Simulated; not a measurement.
Input file for the program:

Input:
```yaml
crystal:
  lattice:
    - [5.9495214909, 0.0, 0.0]
    - [0.0, 8.2517187699, 0.0]
    - [0.0, 0.0, 5.734584313]
  atoms:
    - { symbol: La, position: [0.9466777847, 0.25, 0.0155517035] }
    - { symbol: La, position: [0.0533222153, 0.75, 0.9844482965] }
    - { symbol: La, position: [0.5533222153, 0.75, 0.5155517035] }
    - { symbol: La, position: [0.4466777847, 0.25, 0.4844482965] }
    - { symbol: In, position: [0.0, 0.0, 0.5] }
    - { symbol: In, position: [0.5, 0.0, 0.0] }
    - { symbol: In, position: [0.5, 0.5, 0.0] }
    - { symbol: In, position: [0.0, 0.5, 0.5] }
    - { symbol: O, position: [0.0448026069, 0.25, 0.6130169453] }
    - { symbol: O, position: [0.9551973931, 0.75, 0.3869830547] }
    - { symbol: O, position: [0.4551973931, 0.75, 0.1130169453] }
    - { symbol: O, position: [0.5448026069, 0.25, 0.8869830547] }
    - { symbol: O, position: [0.1984305782, 0.0597837182, 0.1961505187] }
    - { symbol: O, position: [0.8015694218, 0.9402162818, 0.8038494813] }
    - { symbol: O, position: [0.3015694218, 0.9402162818, 0.6961505187] }
    - { symbol: O, position: [0.6984305782, 0.0597837182, 0.3038494813] }
    - { symbol: O, position: [0.6984305782, 0.4402162818, 0.3038494813] }
    - { symbol: O, position: [0.3015694218, 0.5597837182, 0.6961505187] }
    - { symbol: O, position: [0.8015694218, 0.5597837182, 0.8038494813] }
    - { symbol: O, position: [0.1984305782, 0.4402162818, 0.1961505187] }
kpoints:
  mp_grid: { grid: [5, 4, 5] }
  band_path:
    path:
      - [[0.0, 0.0, 0.0], [0.5, 0.0, 0.0], [0.5, 0.5, 0.0], [0.0, 0.5, 0.0], [0.0, 0.0, 0.0], [0.0, 0.0, 0.5], [0.5, 0.0, 0.5], [0.5, 0.5, 0.5], [0.0, 0.5, 0.5], [0.0, 0.0, 0.5]]  # Γ-X-S-Y-Γ-Z-U-R-T-Z
      - [[0.5, 0.0, 0.0], [0.5, 0.0, 0.5]]  # X-U
      - [[0.0, 0.5, 0.0], [0.0, 0.5, 0.5]]  # Y-T
      - [[0.5, 0.5, 0.0], [0.5, 0.5, 0.5]]  # S-R
      - [VBM, CBM]
    npoints: 5
hamiltonian:
  xc: r2scan
  pseudopotentials: { kind: paw }
scf:
  n_extra_bands: 40
  convergence: { dr2_threshold: 0.0000000001 }
  occupations: { method: fixed }
checkpoint: { write: static.run }
output:
  forces: true
  stress: true
  eigenvalues: true
  cutoff_correction: 700 eV
  dos:
    e_range: [-15.0, 12.0]
    de: 0.05
    nscf_kmesh: { grid: [7, 5, 8] }
    projected: { site_lists: { cell: [In, La, O] } }
```

Output (shortened):

```
La: projections on atomic orbitals take those of the free atom [Kr 4d10] 4f0 5s2 5p6 5d1 6s2, of charge +0.00 (hamiltonian.pseudopotentials.projection_atoms) …
Pseudopotential: La, paw, valence charge 11
Pseudopotential: In, paw, valence charge 13
Pseudopotential: O, paw, valence charge 6
Functional definition: r2SCAN
Crystal: 20 atoms, lattice volume = 281.532 Å³
Basis set: ecut = 500 eV, 7159 PW (Γ), exchange–correlation on 180×256×180 points (64 copies of the dense FFT grid, shifted against one another)
Bands: 124, of which v1, the nominal top of the filled ones, is band 84 counted from 1 (83 counted from 0)
Symmetry: 8 space group operations
Space group: Pnma (ITA 62), of the structure as read, at distance tolerance 6.6e-5 Å
k-points: 27 of 100
SCF iter   1: F=—  HF=-54353.360356 eV  |F-HF|=—  |Δ(HF+E_count)|=         —  Δρ=1.28e-2  dr2=5.35e-1  dr2_τ=7.39e-1  ethr=1.77e-3  ⟨swp⟩=5.0  Hψ=10804  notcnv=0  defer=971
preconditioner: auto → Resta (q_TF=auto, 2.503 Å⁻¹)
SCF iter   2: F=—  HF=-54353.752749 eV  |F-HF|=—  |Δ(HF+E_count)|=   3.92e-1  Δρ=6.09e-3  dr2=6.95e-2  dr2_τ=1.09e-2  ethr=3.18e-4  ⟨swp⟩=2.4  Hψ=6024  notcnv=0  defer=997
SCF iter   3: F=—  HF=-54353.741246 eV  |F-HF|=—  |Δ(HF+E_count)|=   1.15e-2  Δρ=1.88e-3  dr2=6.65e-3  dr2_τ=7.30e-4  ethr=4.14e-5  ⟨swp⟩=4.0  Hψ=4901  notcnv=0  defer=1025
SCF iter   4: F=—  HF=-54353.740982 eV  |F-HF|=—  |Δ(HF+E_count)|=   2.64e-4  Δρ=5.42e-4  dr2=4.41e-4  dr2_τ=8.54e-5  ethr=3.96e-6  ⟨swp⟩=3.5  Hψ=4672  notcnv=0  defer=1026
SCF iter   5: F=—  HF=-54353.741082 eV  |F-HF|=—  |Δ(HF+E_count)|=   1.00e-4  Δρ=2.61e-4  dr2=1.58e-4  dr2_τ=2.60e-5  ethr=2.62e-7  ⟨swp⟩=2.0  Hψ=4707  notcnv=0  defer=1026
SCF iter   6: F=—  HF=-54353.741067 eV  |F-HF|=—  |Δ(HF+E_count)|=   1.53e-5  Δρ=5.46e-5  dr2=6.42e-6  dr2_τ=7.55e-7  ethr=9.43e-8  ⟨swp⟩=2.0  Hψ=4641  notcnv=0  defer=1008
SCF iter   7: F=—  HF=-54353.741118 eV  |F-HF|=—  |Δ(HF+E_count)|=   5.08e-5  Δρ=2.20e-5  dr2=1.36e-6  dr2_τ=9.40e-8  ethr=3.82e-9  ⟨swp⟩=2.0  Hψ=5537  notcnv=0  defer=987
SCF iter   8: F=—  HF=-54353.741118 eV  |F-HF|=—  |Δ(HF+E_count)|=   7.86e-8  Δρ=3.34e-6  dr2=2.97e-8  dr2_τ=1.12e-9  ethr=8.12e-10  ⟨swp⟩=2.0  Hψ=4579  notcnv=0  defer=988
SCF iter  10: F=-54353.741118 eV  HF=-54353.741118 eV  |F-HF|=2.91e-11  |Δ(HF+E_count)|=  6.55e-11  Δρ=1.05e-7  dr2=2.71e-11  dr2_τ=2.81e-12  ethr=1.00e-12  ⟨swp⟩=11.4  Hψ=20996  notcnv=0
SCF 1 converged in 10 iterations: F = -54353.741118 eV  dr2 = 2.71e-11
NSCF: frozen V_eff on 64 k-points
NSCF: frozen V_eff on 64 k-points
NSCF: frozen V_eff on 38 k-points
NSCF: frozen V_eff on 14 k-points
NSCF: frozen V_eff on 7 k-points
NSCF: frozen V_eff on 7 k-points
NSCF: frozen V_eff on 7 k-points
NSCF: frozen V_eff on 70 k-points
NSCF: frozen V_eff on 60 k-points
SCF converged after 10 iterations
Free energy (F): -54353.741118 eV
Harris-Foulkes:  -54353.741118 eV  (|F-HF|=2.91e-11)
Internal energy: -54353.741118 eV  (E = F + TS)
E sigma→0 (E₀):  -54353.741118 eV
Estimated correction to a cutoff of 700 eV: -0.060061 eV
Fermi energy:    9.663747 eV
--- Per-component energies (eV) ---
  E_band       = -2.310055
  E_kinetic    = 3871.086375
  E_local      = -9010.561418  (includes V_loc(G=0)·N_el)
  E_nonlocal   = 2438.484339
  E_hartree    = 3442.292722
  E_xc         = -2214.759390
  E_vxc        = -2337.741990  (∫ρ·V_xc dr)
  E_paw        = -40438.117620  (= ΣΔE_a)
  E_vpaw       = -1990.458193  (= ΣTr[D̂ρ^β])
  E_aug_tail   = 0.012296  (compensation charges beyond the density's cutoff)
  E_vtau       = 142.283123  (kinetic-family band-sum trace: ∫τ·v_τ [+ j·A + Jᵃ·Aᵃ] dr)
  E_ewald      = -12445.931364
  E_core_change = 3.752942  (= ΣΔE_core)
  E_smearing   =  0.000000  (= −TS)
  E_closure    =  0.000000  (closes the sum)
  Σ components = -54353.741118   (vs F -54353.741118, Δ=0.00e0)
  [band-id]    e_kinetic+e_local+e_nonlocal+2·e_hartree+e_vxc+e_vpaw+e_augmentation_tail+e_vtau = -2.310024   (vs E_band -2.310055, Δ=3.09e-5)
--- Forces (eV/Å), atoms counted from 1 ---
  atom   1  La     0.00003445     0.00000000    -0.00355439
  atom   2  La    -0.00003445     0.00000000     0.00355439
  atom   3  La    -0.00003445     0.00000000    -0.00355439
  atom   4  La     0.00003445     0.00000000     0.00355439
  atom   5  In     0.00000000     0.00000000     0.00000000
  atom   6  In     0.00000000     0.00000000     0.00000000
  atom   7  In     0.00000000     0.00000000     0.00000000
  atom   8  In     0.00000000     0.00000000     0.00000000
  atom   9  O     -0.00076528     0.00000000    -0.00239448
  atom  10  O      0.00076528     0.00000000     0.00239448
  atom  11  O      0.00076528     0.00000000    -0.00239448
  atom  12  O     -0.00076528     0.00000000     0.00239448
  atom  13  O     -0.00192860     0.00126069    -0.00074736
  atom  14  O      0.00192860    -0.00126069     0.00074736
  atom  15  O      0.00192860    -0.00126069    -0.00074736
  atom  16  O     -0.00192860     0.00126069     0.00074736
  atom  17  O     -0.00192860    -0.00126069     0.00074736
  atom  18  O      0.00192860     0.00126069    -0.00074736
  atom  19  O      0.00192860     0.00126069     0.00074736
  atom  20  O     -0.00192860    -0.00126069    -0.00074736
  max |Σ_I F_I| component: 6.51e-19 eV/Å
--- Stress (GPa, compression-positive) ---
        0.004836       0.000000       0.000000
        0.000000      -0.014883       0.000000
        0.000000       0.000000       0.005818
  P = ⅓ Tr σ = -0.0014 GPa (-0.014 kbar)
--- Band table (eV; the first three rows and the last of 27) ---
  k-point 0: bands = ["-21.1944", "-21.1609", "-21.1056", "-21.0807", "-8.6310", "-8.3899", "-8.3389", "-8.3112", "-8.2547", "-8.0924", "-7.9217", "-7.8906", "-7.6928", "-7.6235", "-7.4200", "-7.4013", "-4.6380", "-4.5994", "-4.5756", "-4.5464", "-4.4036", …
  k-point 1: bands = ["-21.1859", "-21.1539", "-21.1129", "-21.0878", "-8.5598", "-8.5160", "-8.3317", "-8.2320", "-8.1681", "-8.1284", "-7.9637", "-7.9158", "-7.7331", "-7.6183", "-7.5238", "-7.4647", "-4.6172", "-4.5407", "-4.5019", "-4.4585", "-4.4383", …
  k-point 2: bands = ["-21.1642", "-21.1432", "-21.1249", "-21.1065", "-8.5572", "-8.4551", "-8.3651", "-8.2220", "-8.1075", "-8.0953", "-8.0133", "-7.8885", "-7.7755", "-7.7033", "-7.6887", "-7.5731", "-4.5709", "-4.5081", "-4.4138", "-4.3658", "-4.3503", …
  k-point 26: bands = ["-21.1391", "-21.1391", "-21.1293", "-21.1293", "-8.5733", "-8.5733", "-8.5365", "-8.5365", "-7.9606", "-7.9606", "-7.8238", "-7.8238", "-7.6943", "-7.6943", "-7.6332", "-7.6332", "-4.4610", "-4.4610", "-4.4151", "-4.4151", "-4.2580", …
```

Cost: very roughly 10 core-minutes on shared cores.

The first step of the workflow began from a Materials Project structure, measured or hypothetical; the Crystallography Open Database files this formula in space group No. 62, but the cells were not matched. Whether it is the stable phase at ambient conditions was not checked. The cell was relaxed with r²SCAN under the symmetry of its start; whether a distortion lowers the energy is not shown. Spin–orbit coupling is left out wherever it is not named.

Potentials: the later of the program's two PAW sets.

The program is a plane-wave DFT code.
